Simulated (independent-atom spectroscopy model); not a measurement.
**CsCu₂Br₃: photoelectron survey**

Material: CsCu₂Br₃, density 4.685 g/cm³ (from a cell in the Crystallography Open Database). Peak areas are calculated for a homogeneous solid (computed cross sections, dipole angular factors, TPP-2M paths, tabulated binding energies of the elements, no chemical shifts). The TPP-2M gap parameter is set to 0, which shortens the paths if the solid is an insulator. At this photon energy non-dipole terms are ignored and TPP-2M is extrapolated. Listed are full shells bound by more than 14 eV, with kinetic energy above 150 eV and area above 1 % of the strongest (a doublet is listed only if both partners pass the cuts on binding and kinetic energy, and then whole if its stronger partner passes 1 %); Auger lines and the 2s levels of N, O and F are left out, and shallow levels are bands in real solids.

Input settings:

```yaml
task: "xps"
elements: ["Cs", "Cu", "Br"]
counts: [1, 2, 3]
density: 4.685   # g/cm^3
photon_energy: 2984.3   # eV
source_analyser_angle: 54.7   # deg
valence_electrons: 44
tpp_gap_parameter: 0.0   # eV
```

Conditions: photon energy 2984.3 eV, 54.7° between source and analyser.

```
binding energy (eV)  assignment  relative intensity
               27.0       Br 4s                 1.7
               69.0    Br 3d5/2                 4.9
               70.0    Br 3d3/2                 3.4
               75.1    Cu 3p3/2                 5.8
               77.3    Cu 3p1/2                 3.1
               77.5    Cs 4d5/2                 5.1
               79.8    Cs 4d3/2                 3.6
              122.5       Cu 3s                 5.3
              161.3    Cs 4p3/2                 7.0
              172.4    Cs 4p1/2                 3.7
              182.0    Br 3p3/2                20.1
              189.0    Br 3p1/2                10.7
              232.3       Cs 4s                 3.3
              257.0       Br 3s                13.3
              726.6    Cs 3d5/2                27.4
              740.5    Cs 3d3/2                19.3
              932.7    Cu 2p3/2                39.4
              952.3    Cu 2p1/2                20.6
             1003.0    Cs 3p3/2                26.5
             1071.0    Cs 3p1/2                13.4
             1096.7       Cu 2s                25.2
             1211.0       Cs 3s                 9.7
             1550.0    Br 2p3/2               100.0
             1596.0    Br 2p1/2                51.8
             1782.0       Br 2s                39.2
```
